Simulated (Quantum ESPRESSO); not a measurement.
## Li3BN2: field gradients at the nuclei

```xyz
24
Lattice="-3.3162 3.3162 5.1847 3.3162 -3.3162 5.1847 3.3162 3.3162 -5.1847" Properties=species:S:1:pos:R:3 pbc="T T T"
Li     0.0000     0.0000     6.4930
Li     3.3162     0.0000     3.9007
Li     3.3162     0.0000     1.2840
Li     0.0000     0.0000     3.8764
Li     1.8293     1.8293     5.1847
Li     1.4869     1.8293     2.5924
Li     1.4869     1.4869     0.0000
Li    -1.4869     4.8031     2.5924
Li     1.4869     4.8031     2.5924
Li     1.8293    -1.8293     5.1847
Li    -1.4869     1.8293     2.5924
Li    -1.8293     1.8293     5.1847
B      0.0000     0.0000     8.8449
B      0.0000     3.3162     1.0678
B      0.0000     3.3162     4.1169
B      0.0000     0.0000     1.5245
N      3.3162    -1.9695     3.6124
N      1.9695     0.0000     6.2047
N      3.3162     1.9695     3.6124
N      1.3466     3.3162     1.0200
N      0.0000     1.9695     4.1647
N      5.2857     0.0000     1.5723
N      3.3162     1.3466    -1.0200
N      1.3466     0.0000     1.5723
```
The geometry is a computed Materials Project entry, not a measured one. It is Li3BN2 in I4₁/amd; whether this form has been observed was not checked. Stability against distortions was not tested.

Computed: field gradients by the PAW reconstruction of the field gradient on a scalar-relativistic PBE ground state (a modified build of Quantum ESPRESSO, JTH datasets), 25 Ha, k-mesh 5×5×5 through Γ.

```csv
site,site symmetry,Vzz (a.u.),η_Q,∣C_Q∣ (MHz)
"Li1 (atoms 1, 2, 3, 4)",2mm,-0.056,0.09,0.53 (⁷Li)
"Li2 (atoms 5, 6, 7, 8, 9, 10, …)",2,under 0.02,–,under 0.19 (⁷Li)
"B (atoms 13, 14, 15, 16)",2mm,-0.449,0.02,4.29 (¹¹B)
"N (atoms 17, 18, 19, 20, 21, 22, …)",m,0.127,0.48,0.61 (¹⁴N)
```

Quadrupole moments taken as inputs (sizes, barn, from the tables of PySCF and pymatgen): ⁷Li 0.0401, ¹¹B 0.0406, ¹⁴N 0.0204.

Convention: |Vzz| is the largest principal value, η_Q = (Vxx − Vyy)/Vzz, |C_Q| = |eQVzz/h|. Cores are frozen. Against all-electron runs on small test molecules, this scheme's |Vzz| missed by +6 % on Li, +19 % on B, under 1 % on N.
